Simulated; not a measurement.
An input:

Input:
```yaml
crystal:
  lattice:
    - [5.3264054753, 0.0, 0.0]
    - [0.0, 5.3264054753, 0.0]
    - [0.0, 0.0, 3.2477736451]
  atoms:
    - { symbol: Hf, position: [0.295349234, 0.295349234, 0.0] }
    - { symbol: Hf, position: [0.704650766, 0.704650766, 0.0] }
    - { symbol: Hf, position: [0.204650766, 0.795349234, 0.5] }
    - { symbol: Hf, position: [0.795349234, 0.204650766, 0.5] }
    - { symbol: N, position: [0.0, 0.0, 0.0] }
    - { symbol: N, position: [0.5, 0.5, 0.5] }
kpoints:
  mp_grid: { grid: [8, 8, 13] }
  band_path:
    path:
      - [[0.0, 0.0, 0.0], [0.0, 0.5, 0.0], [0.5, 0.5, 0.0], [0.0, 0.0, 0.0], [0.0, 0.0, 0.5], [0.0, 0.5, 0.5], [0.5, 0.5, 0.5], [0.0, 0.0, 0.5]]  # Γ-X-M-Γ-Z-R-A-Z
      - [[0.0, 0.5, 0.0], [0.0, 0.5, 0.5]]  # X-R
      - [[0.5, 0.5, 0.0], [0.5, 0.5, 0.5]]  # M-A
    npoints: 12
hamiltonian:
  xc: r2scan
  pseudopotentials: { kind: paw }
scf:
  n_extra_bands: 12
  convergence: { dr2_threshold: 0.0000000001 }
  occupations: { method: gaussian, width: 0.05 }
checkpoint: { write: metal.run }
output:
  forces: true
  stress: true
  eigenvalues: true
  cutoff_correction: 700 eV
  dos:
    e_range: [-15.0, 12.0]
    de: 0.05
    nscf_kmesh: { grid: [12, 12, 19] }
    projected: { site_lists: { cell: [Hf, N] } }
```

Problem. How many symmetry operations and irreducible k-points will the run report?

Solution. 16 operations, 105 of 832 k-points.

Problem. With a cutoff of 500 eV, how many plane waves at Γ?

Solution. 2343.

It took about 2.7 core-minutes (a rough figure) on shared server cores.

Space group P4_2/mnm (anti-rutile). The first step of the workflow began from a Materials Project structure, measured or hypothetical; the Crystallography Open Database copy checked does not list it. Its standing as an ambient phase is unchecked. Symmetry was held in the r²SCAN relaxation; its stability against distortions is not shown here. The run is not spin-polarised. Spin–orbit coupling is left out wherever it is not named.

Potentials: the later of the program's two PAW sets.

The program is a plane-wave DFT code.
